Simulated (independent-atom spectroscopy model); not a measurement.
# Ion backscattering of SbPdS

Material: SbPdS, density 6.996 g/cm³ (from a DFT-relaxed cell). Simulated ion backscattering from a thin film (Rutherford cross sections with L'Ecuyer screening, mean atomic weights, no energy loss or resonances); ideal resolution, and atoms about as light as the ion give no peak.

Input settings:

```yaml
task: "rbs"
elements: ["Sb", "Pd", "S"]
counts: [1, 1, 1]
density: 6.996   # g/cm^3
ion: "He"
ion_energy: 2.0   # MeV
scattering_angle: 150   # deg
```

Conditions: 2 MeV ⁴He ions, scattering angle 150°.

| energy (keV) | assignment | relative intensity | kinematic factor | cross section (b/sr) |
| --- | --- | --- | --- | --- |
| 1252 | S | 9.7 | 0.6259 | 0.370 |
| 1738 | Pd | 81.4 | 0.8690 | 3.12 |
| 1769 | Sb | 100.0 | 0.8845 | 3.83 |

Task: How do the shares of the listed intensity compare with the atomic fractions?

Result: Sb: 52.3 % of the intensity, 33.3 % of the atoms; Pd: 42.6 % of the intensity, 33.3 % of the atoms; S: 5.1 % of the intensity, 33.3 % of the atoms. The Rutherford cross section grows roughly as Z².
